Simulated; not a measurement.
ZrS$_{2}$:
```
CELL_PARAMETERS angstrom
      3.68035     0.00000     0.00000
     -1.84018     3.18728     0.00000
      0.00000     0.00000     5.93347
ATOMIC_POSITIONS crystal
  Zr 0.00000 0.00000 0.00000
  S  0.33333 0.66667 0.24241
  S  0.66667 0.33333 0.75759
```

Relaxed with r²SCAN+D4.

### Question
Decompose the optical modes at the zone centre into irreducible representations, and say which are infrared and Raman allowed.

### Answer
Point group -3m: Γ_opt = A1g + A2u + Eg + Eu. Infrared: A2u, Eu. Raman: A1g, Eg.

### Question
Assign frequencies (DFPT, DFT-r²SCAN+D4 with PAW potentials; without the LO–TO term).

### Answer
Eu 161, Eg 255, A1g 321, A2u 328 cm⁻¹.

Space group P-3m1 (CdI2 type). Symmetry was held in the r²SCAN+D4 relaxation; phonons on a q-mesh show no instability. No spin polarisation was allowed.

Potentials: the later of the program's two PAW sets.
